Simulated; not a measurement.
AlCo (nearly CsCl type, P4/mmm) at seven volumes, DFT-r²SCAN with PAW potentials, shape and atoms relaxed at each. One row is withheld.

```csv
V (Å³/atom),P (GPa)
10.311,?
10.651,13.18
10.991,6.08
11.331,0.02
11.671,-5.05
12.011,-9.16
12.351,-12.63
```

Q: Fit the shown pressures and predict the withheld one.

A: P = (3/2)B₀(x^(7/2) − x^(5/2))[1 + (3/4)(B′ − 4)(x − 1)] with x = (V₀/V)^(2/3). Least squares on the six rows gives V₀ = 11.332 Å³/atom, B₀ = 182 GPa, B′ = 5.03. At V = 10.311, x = 1.0650 and P = 21.80 GPa. The run itself gave 21.51 GPa.

The cell lies within 0.08 Å of space group Pm-3m (CsCl type), and the lower symmetry comes from the antiferromagnetic order. Real CoAl is cubic and has no magnetic order, so the moments and the distortion are r²SCAN's, and the fit belongs to that state. The cell was relaxed with r²SCAN under the symmetry of its start, as lowered by the spin order. Magnetic state: antiferromagnetic, chosen from 3 collinear starts compared on coarse meshes (ties went to the first, and starts can fall back to one state), not a proven ground state. Other orbital occupations within this spin state were not tried.

Potentials: the later of the program's two PAW sets.
